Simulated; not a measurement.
NbSi$_{2}$:
```yaml
crystal:
  lattice:
    - [4.81294, 0.00000, 0.00000]
    - [-2.40647, 4.16813, 0.00000]
    - [0.00000, 0.00000, 6.61250]
  atoms:
    - { symbol: Si, position: [0.15909, 0.31817, 0.00000] }
    - { symbol: Si, position: [0.84091, 0.15909, 0.66667] }
    - { symbol: Si, position: [0.68183, 0.84091, 0.33333] }
    - { symbol: Si, position: [0.84091, 0.68183, 0.00000] }
    - { symbol: Si, position: [0.15909, 0.84091, 0.66667] }
    - { symbol: Si, position: [0.31817, 0.15909, 0.33333] }
    - { symbol: Nb, position: [0.50000, 0.00000, 0.00000] }
    - { symbol: Nb, position: [0.50000, 0.50000, 0.66667] }
    - { symbol: Nb, position: [0.00000, 0.50000, 0.33333] }
```

Relaxed with PBE. Special points in fractions of this cell's reciprocal vectors: Γ (0.000, 0.000, 0.000); M (0.500, 0.000, 0.000); K (0.333, 0.333, 0.000); A (0.000, 0.000, 0.500); L (0.500, 0.000, 0.500); H (0.333, 0.333, 0.500).

Problem. List the band energies nearest the Fermi level at these points for the unnamed program at the PBE level (PAW).

Solution. In eV from the Fermi level; about four levels below and three above (degenerate sets whole), none deeper than 8.9 eV; points with the same levels are listed once.

```csv
k,below,above
Γ,-2.15 -1.93 -1.93 -1.04,0.76 3.13 3.18
M,-1.91 -1.91 -1.03 -0.71 -0.13,0.00 0.75 1.17
K,-1.76 -1.76 -1.58 -1.58 -1.57,0.32 0.32 0.43
A,-2.07 -1.56 -1.38 -1.38,0.93 0.93 2.68 2.68
L,-1.82 -1.67 -0.63 -0.27,1.39 1.76 2.26
H,-0.74 -0.74 -0.18 -0.18,0.78 1.97 2.12 2.12
```

Space group P6_422. The workflow started from an entry of the Crystallography Open Database (COD), which files this formula under 2 space groups. Whether it is the stable phase at ambient conditions was not checked. The PBE relaxation kept the symmetry of its start; its stability against distortions is not shown here. No spin polarisation was allowed. Scalar-relativistic: spin–orbit coupling is off unless named, which matters more the heavier the elements.

Potentials: the later of the program's two PAW sets.
